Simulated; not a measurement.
A run. Input:

Input:
```yaml
crystal:
  lattice:
    - [-1.8337666407, 1.8337666407, 14.2011749629]
    - [1.8337666407, -1.8337666407, 14.2011749629]
    - [1.8337666407, 1.8337666407, -14.2011749629]
  atoms:
    - { symbol: Ti, position: [0.8247021155, 0.8247021155, 0.0] }
    - { symbol: Ti, position: [0.1752978845, 0.1752978845, 0.0] }
    - { symbol: Ti, position: [0.0726308188, 0.5726308188, 0.5] }
    - { symbol: Ti, position: [0.4273691812, 0.9273691812, 0.5] }
    - { symbol: Al, position: [0.25, 0.75, 0.5] }
    - { symbol: Ge, position: [0.6599712696, 0.6599712696, 0.0] }
    - { symbol: Ge, position: [0.3400287304, 0.3400287304, 0.0] }
    - { symbol: Ge, position: [0.9041049841, 0.4041049841, 0.5] }
    - { symbol: Ge, position: [0.5958950159, 0.0958950159, 0.5] }
    - { symbol: Ge, position: [0.5, 0.5, 0.0] }
    - { symbol: Ge, position: [0.75, 0.25, 0.5] }
    - { symbol: Ge, position: [0.0, 0.0, 0.0] }
kpoints:
  mp_grid: { grid: [16, 16, 16] }
hamiltonian:
  xc: r2scan
  pseudopotentials: { kind: paw }
scf:
  occupations: { method: gaussian, width: 0.05 }
relax:
  f_tol: 0.01
  max_steps: 60
  cell: { stress_tol: 0.015 }
output: { eigenvalues: true }
```

Output (shortened):

```
basis.fft_grid_basis auto: the FFT boxes are laid along the combinations [[1, 0, 1], [0, 1, 1], [0, 0, 1]] of the cell's own vectors, 3.668, 3.668 and 14.436 Å …
Pseudopotential: Ti, paw, valence charge 12
Pseudopotential: Al, paw, valence charge 3
Pseudopotential: Ge, paw, valence charge 14
Functional definition: r2SCAN
Crystal: 12 atoms, lattice volume = 191.017 Å³
Basis set: ecut = 500 eV, 4823 PW (Γ), FFT grids on a1+a3, a2+a3, a3, exchange–correlation on 108×108×432 points (64 copies of the dense FFT grid, shifted against one another)
Bands: 90, of which v1, the nominal top of the filled ones, is band 75 counted from 1 (74 counted from 0)
Symmetry: 8 space group operations
Space group: I-4m2 (ITA 119), of the structure as read, at distance tolerance 5.8e-5 Å
k-points: 349 of 4096 (time reversal used)
SCF 1 converged in 10 iterations: F = -40683.682112 eV  dr2 = 6.00e-8
relax step   1: F+E_penalty+E_count = -40683.68211208 eV  Δ(F+E_penalty+E_count) = +0.000e0 eV  max|allowed force component| = 2.567e-2 eV/Å  Δτ_max = 0.0000 Å  P = -0.038 GPa  Ω = 191.017 Å³  (10 SCF iters, dr2 threshold 1.00e-7 eV, accepted)
Crystal: 12 atoms, lattice volume = 190.963 Å³
SCF 2 converged in 8 iterations: F = -40683.682212 eV  dr2 = 2.96e-8
relax step   2: F+E_penalty+E_count = -40683.68221162 eV  Δ(F+E_penalty+E_count) = -9.954e-5 eV  max|allowed force component| = 1.831e-2 eV/Å  Δτ_max = 0.0039 Å  P = +0.011 GPa  Ω = 190.963 Å³  energy of the carried Pulay correction = +2.575e-5 eV  (8 SCF …
Crystal: 12 atoms, lattice volume = 190.974 Å³
SCF 3 converged in 8 iterations: F = -40683.682252 eV  dr2 = 5.65e-9
relax step   3: F+E_penalty+E_count = -40683.68225187 eV  Δ(F+E_penalty+E_count) = -4.025e-5 eV  max|allowed force component| = 1.727e-3 eV/Å  Δτ_max = 0.0015 Å  P = +0.002 GPa  Ω = 190.974 Å³  energy of the carried Pulay correction = +2.074e-5 eV  (8 SCF …
Crystal: 12 atoms, lattice volume = 190.974 Å³
SCF 4 converged in 7 iterations: F = -40683.682229 eV  dr2 = 2.36e-12
relax step   4: F+E_penalty+E_count = -40683.68222875 eV  Δ(F+E_penalty+E_count) = +2.312e-5 eV  max|allowed force component| = 1.710e-3 eV/Å  Δτ_max = 0.0000 Å  P = +0.002 GPa  Ω = 190.974 Å³  stress off target by 4.79e-3 GPa  SCF on the basis re-selected at …
SCF converged after 7 iterations
Stability not checked: this state was not tested for a lower state beside it, because too few of the mixer's solves of this state at the end of the SCF gave a …
Free energy (F): -40683.682229 eV
Harris-Foulkes:  -40683.682229 eV  (|F-HF|=7.28e-12)
Internal energy: -40683.679272 eV  (E = F + TS)
E sigma→0 (E₀):  -40683.680751 eV
Entropy (-TS):   -0.002956 eV (-0.246 meV/atom)
Fermi energy:    13.604175 eV
--- Per-component energies (eV) ---
  E_band       = -1274.585579
  E_kinetic    = 1905.601573
  E_local      = -18841.780511  (includes V_loc(G=0)·N_el)
  E_nonlocal   = 2980.328195
  E_hartree    = 8334.771145
  E_xc         = -902.497276
  E_vxc        = -1053.531461  (∫ρ·V_xc dr)
  E_paw        = -18937.698411  (= ΣΔE_a)
  E_vpaw       = -3000.352347  (= ΣTr[D̂ρ^β])
  E_aug_tail   = 0.000466  (compensation charges beyond the density's cutoff)
  E_vtau       = 65.606293  (kinetic-family band-sum trace: ∫τ·v_τ [+ j·A + Jᵃ·Aᵃ] dr)
  E_ewald      = -15213.730158
  E_core_change = -8.674297  (= ΣΔE_core)
  E_smearing   = -0.002956  (= −TS)
  E_closure    = 0.000000  (closes the sum)
  Σ components = -40683.682229   (vs F -40683.682229, Δ=0.00e0)
--- Forces (eV/Å), atoms counted from 1 ---
  atom   1  Ti     0.00000000     0.00000000    -0.00150811
  atom   2  Ti     0.00000000     0.00000000     0.00150811
  atom   3  Ti     0.00000000     0.00000000    -0.00112780
  atom   4  Ti     0.00000000     0.00000000     0.00112780
  atom   5  Al     0.00000000     0.00000000     0.00000000
  atom   6  Ge     0.00000000     0.00000000     0.00170974
  atom   7  Ge     0.00000000     0.00000000    -0.00170974
  atom   8  Ge     0.00000000     0.00000000     0.00052640
  atom   9  Ge     0.00000000     0.00000000    -0.00052640
  atom  10  Ge     0.00000000     0.00000000     0.00000000
  atom  11  Ge     0.00000000     0.00000000     0.00000000
  atom  12  Ge     0.00000000     0.00000000     0.00000000
  max |Σ_I F_I| component: 5.72e-17 eV/Å
--- Stress (GPa, compression-positive) ---
        0.004795       0.000000       0.000000
        0.000000       0.004795       0.000000
        0.000000       0.000000      -0.004407
  P = ⅓ Tr σ = 0.0017 GPa (0.017 kbar)
--- Band table (eV; the first three rows and the last of 349) ---
  k-point 0: bands = ["-45.8874", "-45.8874", "-45.7680", "-45.7680", "-21.1151", "-21.1151", "-21.1098", "-21.1098", "-21.1097", "-21.1061", "-21.0551", "-21.0551", "-20.9744", "-20.9744", "-20.9691", "-20.9664", "-11.9392", "-11.8186", "-11.8071", …
  k-point 1: bands = ["-45.8873", "-45.8872", "-45.7678", "-45.7678", "-21.1169", "-21.1169", "-21.1117", "-21.1117", "-21.1091", "-21.1055", "-21.0571", "-21.0571", "-20.9762", "-20.9762", "-20.9687", "-20.9661", "-11.9311", "-11.8132", "-11.8058", …
  k-point 2: bands = ["-45.8867", "-45.8866", "-45.7673", "-45.7672", "-21.1219", "-21.1217", "-21.1166", "-21.1164", "-21.1076", "-21.1043", "-21.0626", "-21.0624", "-20.9811", "-20.9810", "-20.9677", "-20.9655", "-11.9092", "-11.8022", "-11.8021", …
  k-point 348: bands = ["-45.8874", "-45.8874", "-45.7680", "-45.7680", "-21.1151", "-21.1151", "-21.1099", "-21.1099", "-21.1097", "-21.1062", "-21.0551", "-21.0551", "-20.9744", "-20.9744", "-20.9690", "-20.9665", "-11.9392", "-11.8186", "-11.8071", …
--- Relaxed structure (3 steps of the walk, 3 accepted, 1 SCFs on fresh bases) ---
  F+E_penalty+E_count = -40683.68222875 eV   max|allowed force component| = 1.710e-3 eV/Å   (the final SCF, on the basis selected at the relaxed cell)
  cell:  # Å, volume = 190.9737 Å³
    - [-1.8335093093903192, 1.8335093093903192, 14.201925831187303]
    - [1.8335093093903192, -1.8335093093903192, 14.201925831187303]
    - [1.8335093093903192, 1.8335093093903192, -14.201925831187303]
  atoms:
    - { symbol: Ti, position: [0.8246395692804502, 0.8246395692804502, 0.0] }
    - { symbol: Ti, position: [0.17536043071955007, 0.17536043071955007, 0.0] }
    - { symbol: Ti, position: [0.07261499679865088, 0.5726149967986509, 0.5] }
    - { symbol: Ti, position: [0.42738500320134926, 0.9273850032013493, 0.49999999999999994] }
    - { symbol: Al, position: [0.2500000000000001, 0.75, 0.5] }
    - { symbol: Ge, position: [0.659843612379335, 0.659843612379335, 0.0] }
    - { symbol: Ge, position: [0.34015638762066525, 0.34015638762066525, 0.0] }
    - { symbol: Ge, position: [0.9041465270946554, 0.40414652709465543, 0.5] }
    - { symbol: Ge, position: [0.5958534729053447, 0.09585347290534478, 0.5] }
    - { symbol: Ge, position: [0.5000000000000001, 0.5000000000000001, 0.0] }
    - { symbol: Ge, position: [0.75, 0.2500000000000001, 0.5] }
    - { symbol: Ge, position: [0.0, 0.0, 0.0] }
```

Cost: about 70 core-minutes (a rough figure) on shared cores.

The workflow started from a Materials Project entry (that database holds measured and hypothetical structures alike); the Crystallography Open Database copy checked does not list it. With Al and Ge taken as one species the cell has the higher symmetry I4_1/amd, so it may be an ordered model of a mixed-site phase. Its standing as an ambient phase is unchecked. Symmetry was held in the r²SCAN relaxation; whether a distortion lowers the energy is not shown. No spin polarisation was allowed. Scalar-relativistic: spin–orbit coupling is off unless named, which matters more the heavier the elements.

Potentials: the later of the program's two PAW sets.

The program is a plane-wave DFT code.
